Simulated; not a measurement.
A run. Input:

Input:
```yaml
crystal:
  lattice:
    - [0.0, 4.7943360783, 4.7943360783]
    - [4.7943360783, 0.0, 4.7943360783]
    - [4.7943360783, 4.7943360783, 0.0]
  atoms:
    - { symbol: C, position: [0.0, 0.0, 0.0] }
    - { symbol: C, position: [0.25, 0.25, 0.25] }
    - { symbol: C, position: [0.0889191231, 0.0889191231, 0.0889191231] }
    - { symbol: C, position: [0.1610808769, 0.1610808769, 0.1610808769] }
    - { symbol: C, position: [0.7332426308, 0.0889191231, 0.0889191231] }
    - { symbol: C, position: [0.5167573692, 0.1610808769, 0.1610808769] }
    - { symbol: C, position: [0.0889191231, 0.7332426308, 0.0889191231] }
    - { symbol: C, position: [0.1610808769, 0.5167573692, 0.1610808769] }
    - { symbol: C, position: [0.0889191231, 0.0889191231, 0.7332426308] }
    - { symbol: C, position: [0.1610808769, 0.1610808769, 0.5167573692] }
kpoints:
  mp_grid: { grid: [5, 5, 5] }
  band_path:
    path:
      - [[0.0, 0.0, 0.0], [0.5, 0.0, 0.5], [0.625, 0.25, 0.625]]  # Γ-X-U
      - [[0.375, 0.375, 0.75], [0.0, 0.0, 0.0], [0.5, 0.5, 0.5], [0.5, 0.25, 0.75], [0.5, 0.0, 0.5]]  # K-Γ-L-W-X
      - [VBM, CBM]
    npoints: 18
hamiltonian:
  xc: r2scan
  pseudopotentials: { kind: paw }
scf:
  n_extra_bands: 20
  convergence: { dr2_threshold: 0.0000000001 }
  occupations: { method: fixed }
checkpoint: { write: static.run }
output:
  forces: true
  stress: true
  eigenvalues: true
  cutoff_correction: 700 eV
  dos:
    e_range: [-15.0, 12.0]
    de: 0.05
    nscf_kmesh: { grid: [8, 8, 8] }
    projected: { site_lists: { cell: [C] } }
```

Output (shortened):

```
Pseudopotential: C, paw, valence charge 4
Functional definition: r2SCAN
Crystal: 10 atoms, lattice volume = 220.402 Å³
Basis set: ecut = 500 eV, 5601 PW (Γ), exchange–correlation on 200×200×200 points (64 copies of the dense FFT grid, shifted against one another)
Bands: 40, of which v1, the nominal top of the filled ones, is band 20 counted from 1 (19 counted from 0)
Symmetry: 48 space group operations
Space group: Fd-3m (ITA 227), of the structure as read, at distance tolerance 6.0e-5 Å
k-points: 10 of 125
SCF iter   1: F=—  HF=-2504.268881 eV  |F-HF|=—  |Δ(HF+E_count)|=         —  Δρ=7.19e-3  dr2=8.58e-2  dr2_τ=2.10e0  ethr=1.77e-3  ⟨swp⟩=5.0  Hψ=1409  notcnv=0  defer=166
preconditioner: auto → Resta (q_TF=auto, 2.053 Å⁻¹)
SCF iter   2: F=—  HF=-2504.375001 eV  |F-HF|=—  |Δ(HF+E_count)|=   1.06e-1  Δρ=4.13e-3  dr2=2.78e-2  dr2_τ=6.01e-4  ethr=2.14e-4  ⟨swp⟩=2.0  Hψ=714  notcnv=0  defer=166
SCF iter   3: F=—  HF=-2504.423981 eV  |F-HF|=—  |Δ(HF+E_count)|=   4.90e-2  Δρ=9.90e-4  dr2=2.20e-3  dr2_τ=4.70e-4  ethr=6.95e-5  ⟨swp⟩=2.3  Hψ=468  notcnv=0  defer=170
SCF iter   4: F=—  HF=-2504.426167 eV  |F-HF|=—  |Δ(HF+E_count)|=   2.19e-3  Δρ=3.27e-4  dr2=2.62e-4  dr2_τ=1.11e-5  ethr=5.49e-6  ⟨swp⟩=2.0  Hψ=480  notcnv=0  defer=179
SCF iter   5: F=—  HF=-2504.427865 eV  |F-HF|=—  |Δ(HF+E_count)|=   1.70e-3  Δρ=1.03e-4  dr2=3.08e-5  dr2_τ=4.42e-6  ethr=6.54e-7  ⟨swp⟩=2.0  Hψ=464  notcnv=0  defer=175
SCF iter   6: F=—  HF=-2504.428072 eV  |F-HF|=—  |Δ(HF+E_count)|=   2.07e-4  Δρ=3.82e-5  dr2=2.01e-6  dr2_τ=1.27e-7  ethr=7.70e-8  ⟨swp⟩=2.0  Hψ=459  notcnv=0  defer=153
SCF iter   7: F=—  HF=-2504.428038 eV  |F-HF|=—  |Δ(HF+E_count)|=   3.37e-5  Δρ=3.36e-6  dr2=3.66e-8  dr2_τ=1.25e-9  ethr=5.03e-9  ⟨swp⟩=2.0  Hψ=578  notcnv=0  defer=152
SCF iter   8: F=—  HF=-2504.428039 eV  |F-HF|=—  |Δ(HF+E_count)|=   1.13e-6  Δρ=1.28e-6  dr2=2.70e-9  dr2_τ=3.00e-10  ethr=9.15e-11  ⟨swp⟩=2.9  Hψ=473  notcnv=0  defer=152
SCF iter   9: F=-2504.428039 eV  HF=-2504.428039 eV  |F-HF|=2.98e-10  |Δ(HF+E_count)|=   1.18e-8  Δρ=1.23e-7  dr2=3.52e-11  dr2_τ=1.92e-12  ethr=1.00e-12  ⟨swp⟩=12.0  Hψ=2963  notcnv=0
SCF 1 converged in 9 iterations: F = -2504.428039 eV  dr2 = 3.52e-11
NSCF: frozen V_eff on 16 k-points
NSCF: frozen V_eff on 16 k-points
NSCF: frozen V_eff on 16 k-points
NSCF: frozen V_eff on 16 k-points
NSCF: frozen V_eff on 5 k-points
NSCF: frozen V_eff on 9 k-points
NSCF: frozen V_eff on 9 k-points
NSCF: frozen V_eff on 9 k-points
NSCF: frozen V_eff on 129 k-points
NSCF: frozen V_eff on 29 k-points
SCF converged after 9 iterations
Free energy (F): -2504.428039 eV
Harris-Foulkes:  -2504.428039 eV  (|F-HF|=2.98e-10)
Internal energy: -2504.428039 eV  (E = F + TS)
E sigma→0 (E₀):  -2504.428039 eV
Estimated correction to a cutoff of 700 eV: -0.019962 eV
Fermi energy:    -2.578894 eV
--- Per-component energies (eV) ---
  E_band       = -381.572709
  E_kinetic    = 887.479840
  E_local      = -3344.197509  (includes V_loc(G=0)·N_el)
  E_nonlocal   = 273.262569
  E_hartree    = 1235.601177
  E_xc         = -460.931947
  E_vxc        = -639.525995  (∫ρ·V_xc dr)
  E_paw        = -1008.819657  (= ΣΔE_a)
  E_vpaw       = -67.546958  (= ΣTr[D̂ρ^β])
  E_aug_tail   = 0.000045  (compensation charges beyond the density's cutoff)
  E_vtau       = 37.752947  (kinetic-family band-sum trace: ∫τ·v_τ [+ j·A + Jᵃ·Aᵃ] dr)
  E_ewald      = -86.574820
  E_core_change = -0.247737  (= ΣΔE_core)
  E_smearing   =  0.000000  (= −TS)
  E_closure    =  0.000000  (closes the sum)
  Σ components = -2504.428039   (vs F -2504.428039, Δ=0.00e0)
  [band-id]    e_kinetic+e_local+e_nonlocal+2·e_hartree+e_vxc+e_vpaw+e_augmentation_tail+e_vtau = -381.572708   (vs E_band -381.572709, Δ=9.41e-7)
--- Forces (eV/Å), atoms counted from 1 ---
  atom   1  C      0.00000000     0.00000000     0.00000000
  atom   2  C      0.00000000     0.00000000     0.00000000
  atom   3  C     -0.00018297    -0.00018297    -0.00018297
  atom   4  C      0.00018297     0.00018297     0.00018297
  atom   5  C     -0.00018297     0.00018297     0.00018297
  atom   6  C      0.00018297    -0.00018297    -0.00018297
  atom   7  C      0.00018297    -0.00018297     0.00018297
  atom   8  C     -0.00018297     0.00018297    -0.00018297
  atom   9  C      0.00018297     0.00018297    -0.00018297
  atom  10  C     -0.00018297    -0.00018297     0.00018297
  max |Σ_I F_I| component: 2.95e-17 eV/Å
--- Stress (GPa, compression-positive) ---
        0.001540       0.000000       0.000000
        0.000000       0.001540       0.000000
        0.000000       0.000000       0.001540
  P = ⅓ Tr σ = 0.0015 GPa (0.015 kbar)
--- Band table (eV; the first three rows and the last of 10) ---
  k-point 0: bands = ["-19.7731", "-18.7991", "-16.0801", "-16.0801", "-16.0801", "-13.6456", "-11.3235", "-11.3235", "-11.3235", "-9.1752", "-9.1752", "-9.1752", "-4.7102", "-4.7102", "-3.7631", "-3.7631", "-3.7631", "-2.5809", "-2.5809", "-2.5809", …
  k-point 1: bands = ["-19.7236", "-18.8994", "-16.0825", "-16.0825", "-15.9168", "-13.8760", "-11.2906", "-11.2906", "-11.0707", "-9.3485", "-9.2279", "-9.2279", "-4.6228", "-4.6228", "-3.7343", "-3.7343", "-3.6938", "-2.7619", "-2.7619", "-2.5801", …
  k-point 2: bands = ["-19.6136", "-19.0842", "-16.0865", "-16.0865", "-15.5931", "-14.2801", "-11.2342", "-11.2342", "-10.5636", "-9.7604", "-9.3153", "-9.3153", "-4.4686", "-4.4686", "-3.6207", "-3.6207", "-3.5819", "-3.1243", "-3.1243", "-2.5789", …
  k-point 9: bands = ["-19.4852", "-19.2550", "-16.0945", "-16.0920", "-15.2362", "-14.6733", "-11.1574", "-11.1252", "-10.3235", "-9.9030", "-9.4750", "-9.4264", "-4.2844", "-4.1797", "-3.9944", "-3.7551", "-3.2979", "-3.2468", "-2.9652", "-2.9029", …
```

Cost: about 2.5 core-minutes (a rough figure) on shared cores.

The start of the workflow was typed in or built on a structure type. Its sites differ from those of the usual phase in this space group: another stacking or structure type. Symmetry was held in the r²SCAN relaxation; whether a distortion lowers the energy is not shown.

Potentials: the later of the program's two PAW sets.

The program is a plane-wave DFT code.
